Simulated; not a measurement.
**VN (rock salt): scan of one atom of the cell**

VN (rock salt)

```xyz
2
Lattice="0.0000 2.0514 2.0514 2.0514 0.0000 2.0514 2.0514 2.0514 0.0000" Properties=species:S:1:pos:R:3 pbc="T T T"
N      0.0000     0.0000     0.0000
V      2.0514     2.0514     2.0514
```

Scan: atom 2 (V, nearest neighbour N at 2.051 Å; its periodic images, 2.9 Å or more away, move with it) is displaced along Cartesian [111], direction (0.577, 0.577, 0.577) in Cartesian axes, by s. The other atoms stay.

Level of theory: r2SCAN (plane waves to 500 eV, PAW, scalar-relativistic). k mesh 16×16×16 (Γ-centred), Fermi-Dirac smearing 0.05 eV. The energy includes the smearing's −TS. Compression counts positive. The magnetic moment jumps within the scan, so the points may not all belong to one state, and nothing is fitted. With partly filled bands, energies and forces of such displacements shift with the k mesh and the smearing. F∥ is the force on the atom along that direction. On this mesh the relaxed cell isn't quite at rest: it carries a pressure of -0.7 GPa (compression positive) at the zero of the scan. Relaxed VN ends ferromagnetic. VN was relaxed with its symmetry unable to fall. Other magnetic orders were not checked, so this need not be the ground state. ΔE is measured from the undisplaced structure.

| s (Å) | ΔE (meV/cell) | P (GPa) | F∥ (eV/Å) |
|---|---|---|---|
| -0.410 | 639 | 26.0 | 3.375 |
| -0.328 | 396 | 16.8 | 2.504 |
| -0.246 | 218 | 9.5 | 1.898 |
| -0.164 | 89 | 3.7 | 1.211 |
| -0.082 | 20 | 0.4 | 0.506 |
| 0.000 | 0 | -0.7 | 0.000 |
| 0.082 | 20 | 0.4 | -0.506 |
| 0.164 | 89 | 3.7 | -1.211 |
| 0.246 | 218 | 9.5 | -1.898 |
| 0.328 | 396 | 16.8 | -2.504 |
| 0.410 | 639 | 26.0 | -3.375 |

Key numbers:

The energy at s = 0.410 Å comes out as 639 meV/cell. The force along the line at s = -0.410 Å comes out as 3.38 eV/Å.

The 11 points together took very roughly 60 core-minutes.

(A displaced cell: forces are minus the slopes of the energy, force constants its curvatures, and phonons follow from these.)
